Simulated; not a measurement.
The following input was run with an electronic-structure code.

```yaml
crystal:
  lattice:
    - [3.3160314698, 0.0, 0.0]
    - [0.0, 3.3160314698, 0.0]
    - [0.0, 0.0, 3.3160314698]
  atoms:
    - { symbol: Sc, position: [0.5, 0.5, 0.5] }
    - { symbol: Pd, position: [0.0, 0.0, 0.0] }
basis:
  ecutwfc: 420
kpoints:
  mp_grid: { grid: [12, 12, 12] }
  band_path:
    path:
      - [[0.0, 0.0, 0.0], [0.0, 0.5, 0.0], [0.5, 0.5, 0.0], [0.0, 0.0, 0.0], [0.5, 0.5, 0.5], [0.0, 0.5, 0.0]]
      - [[0.5, 0.5, 0.5], [0.5, 0.5, 0.0]]
    npoints: 14
hamiltonian:
  xc: pbesol
scf:
  occupations: { method: gaussian, width: 0.1 }
  n_extra_bands: 6
output:
  forces: true
  stress: true
  eigenvalues: true
  populations: true
  dos: { projected: true, de: 0.02, nscf_kmesh: { grid: [18, 18, 18] } }
  bader: true
```

Launched with
```bash
dft run input.yaml --threads 1 --pin off --max-ram 2560MiB --backend cpu --events-out ev --progress --plain --runs-dir out
```

Level of theory: DFT PBEsol, scalar-relativistic, plane waves, PAW.

Abridged output:

```
scf.n_extra_bands = 6 over 15 filled bands (N_el = 29.0): the run solves 21 bands
Pseudopotentials: kind: paw
Pseudopotential: Sc, paw, valence charge 11, recommended cutoff 420 eV (normal)
Pseudopotential: Pd, paw, valence charge 18, recommended cutoff 420 eV (normal)
Functional definition: PBEsol
Crystal: 2 atoms, lattice volume = 36.463 Å³
Basis set: ecut = 420 eV, 739 PW (Γ), exchange–correlation on 48×48×48 points (8 copies of the dense FFT grid, shifted against one another)
Bands: 21, of which v1, the nominal top of the filled ones, is band 15 counted from 1 (14 counted from 0)
Symmetry: 48 space group operations
Space group: Pm-3m (ITA 221), of the structure as read, at distance tolerance 3.3e-5 Å
k-points: 84 of 1728
Initial density: superposition of atomic densities (neutral atoms: chi_scale 0, normalization atom), corrected by the library's trained network
Initial wavefunctions: pseudopotential atomic-orbital guess
Functional: x = pbesol(κ = 0.804, μ = 0.12345679), c = pbesol(β = 0.046)
SCF iter   1: F=—  HF=-9019.794820 eV  |F-HF|=—  |Δ(HF+E_count)|=         —  Δρ=8.95e-3  dr2=3.04e-2  ethr=1.77e-3  ⟨swp⟩=4.8  Hψ=7324  notcnv=0
SCF iter   2: F=—  HF=-9019.789816 eV  |F-HF|=—  |Δ(HF+E_count)|=   5.00e-3  Δρ=4.10e-3  dr2=6.52e-3  ethr=1.05e-4  ⟨swp⟩=1.1  Hψ=2455  notcnv=0  defer=4
SCF iter   3: F=—  HF=-9019.788199 eV  |F-HF|=—  |Δ(HF+E_count)|=   1.62e-3  Δρ=4.68e-4  dr2=7.62e-5  ethr=2.25e-5  ⟨swp⟩=2.1  Hψ=2199  notcnv=0  defer=6
SCF iter   4: F=—  HF=-9019.788185 eV  |F-HF|=—  |Δ(HF+E_count)|=   1.39e-5  Δρ=5.88e-5  dr2=6.39e-7  ethr=2.63e-7  ⟨swp⟩=2.1  Hψ=2256  notcnv=0  defer=6
SCF iter   5: F=-9019.788185 eV  HF=-9019.788185 eV  |F-HF|=5.67e-9  |Δ(HF+E_count)|=   2.59e-7  Δρ=9.57e-6  dr2=1.94e-8  ethr=2.20e-9  ⟨swp⟩=2.7  Hψ=2795  notcnv=0  defer=6
SCF iter   6: F=-9019.788185 eV  HF=-9019.788185 eV  |F-HF|=6.00e-10  |Δ(HF+E_count)|=   1.79e-9  Δρ=1.40e-6  dr2=6.40e-10  ethr=6.70e-11  ⟨swp⟩=5.0  Hψ=6282  notcnv=0
SCF 1 converged in 6 iterations: F = -9019.788185 eV  dr2 = 6.40e-10
SCF converged after 6 iterations
Free energy (F): -9019.788185 eV
Harris-Foulkes:  -9019.788185 eV  (|F-HF|=6.00e-10)
Internal energy: -9019.781085 eV  (E = F + TS)
E sigma→0 (E₀):  -9019.784635 eV
Entropy (-TS):   -0.007100 eV (-3.550 meV/atom)
Fermi energy:    14.788871 eV
--- Per-component energies (eV) ---
  E_band       = -354.114473
  E_kinetic    = 775.034037
  E_local      = -2909.358373  (includes V_loc(G=0)·N_el)
  E_nonlocal   = 300.062360
  E_hartree    = 1133.020052
  E_xc         = -272.026911
  E_vxc        = -341.019812  (∫ρ·V_xc dr)
  E_paw        = -4616.065607  (= ΣΔE_a)
  E_vpaw       = -444.874617  (= ΣTr[D̂ρ^β])
  E_aug_tail   = 0.000243  (compensation charges beyond the density's cutoff)
  E_ewald      = -3430.878435
  E_core_change = 0.431549  (= ΣΔE_core)
  E_smearing   = -0.007100  (= −TS)
--- Forces (eV/Å), atoms counted from 1 ---
  atom   1  Sc     0.00000000     0.00000000     0.00000000
  atom   2  Pd     0.00000000     0.00000000     0.00000000
--- Stress (GPa, compression-positive) ---
       -4.955079       0.000000       0.000000
        0.000000      -4.955079       0.000000
        0.000000       0.000000      -4.955079
  P = ⅓ Tr σ = -4.9551 GPa (-49.551 kbar)
--- Band table (eV; the first three rows and the last of 84) ---
  k-point 0: bands = ["-69.9655", "-35.6948", "-35.6948", "-35.6948", "-34.9233", "-13.5368", "-13.5368", "-13.5368", "8.1225", "10.2744", "10.2744", "12.0302", "12.0302", "12.0302", "15.9293", "15.9293", "17.9557", "17.9557", "17.9557", "22.1846", "22.1846"]
  k-point 1: bands = ["-69.9654", "-35.6979", "-35.6947", "-35.6947", "-34.9207", "-13.5504", "-13.5360", "-13.5360", "8.2393", "10.3128", "10.3370", "12.0101", "12.0101", "12.0468", "15.8650", "15.9454", "17.7588", "17.7588", "17.9251", "21.6853", "22.5200"]
  k-point 2: bands = ["-69.9652", "-35.7060", "-35.6943", "-35.6943", "-34.9139", "-13.5875", "-13.5338", "-13.5338", "8.5789", "10.4222", "10.5138", "11.9560", "11.9560", "12.0930", "15.6847", "15.9520", "17.3146", "17.3146", "17.8409", "20.5991", "23.3787"]
  k-point 83: bands = ["-69.9619", "-35.7160", "-35.7160", "-35.7160", "-34.8729", "-13.6904", "-13.6904", "-13.6904", "10.9276", "10.9276", "10.9276", "12.9077", "12.9077", "13.7217", "13.7217", "13.7217", "18.3400", "18.3400", "20.2194", "22.4228", "22.4228"]
--- Löwdin populations: 2 sites ---
  site symbol q [e]
     0     Sc     11.1683
     1     Pd     17.2810
  spilling = 0.018988 (of n_electrons = 29.000000)
--- Bader charges: 2 sites ---
  site symbol charge [e]  shift [e]
     0     Sc      1.4944     0.0004
     1     Pd     -1.4944     0.0004
  estimated error of the sums over rays = 1.7e-4 e
```

Self-consistency was reached.

It took 17 s on 1 thread of Arm Neoverse V1, on a shared host, peak memory 0.36 GiB.